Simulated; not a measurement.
W₂NO₂:
```xyz
5
Lattice="2.8479 0.0000 0.0000 -1.4239 2.4663 0.0000 0.0000 0.0000 37.0000" Properties=species:S:1:pos:R:3 pbc="T T F"
O      0.0000     0.0000    15.8720
W      1.4239     0.8221    17.0682
N      0.0000     0.0000    18.5000
W      0.0000     1.6442    19.9318
O      0.0000     0.0000    21.1280
```
Free-standing layer in the xy plane with vacuum along z and no interaction between images.

Relaxed with r²SCAN+D4.

Problem. All from the unnamed program at the r²SCAN+D4 level (PAW), unless another level is named. Give the electronic character.

Solution. metallic.

Problem. What about the work function?

Solution. 5.14 eV.

Problem. And the gap with spin–orbit coupling?

Solution. none.

Space group P-3m1 (M2XT2 MXene (hcp sites)-type). The layer was typed in or built on a layer type; whether it exists free-standing was not checked. Symmetry was held in the r²SCAN+D4 relaxation; whether a distortion lowers the energy is not shown. The workflow began spin-polarised and lost its moments. No Hubbard U is applied. Spin–orbit coupling is left out wherever it is not named.

Potentials: the later of the program's two PAW sets.
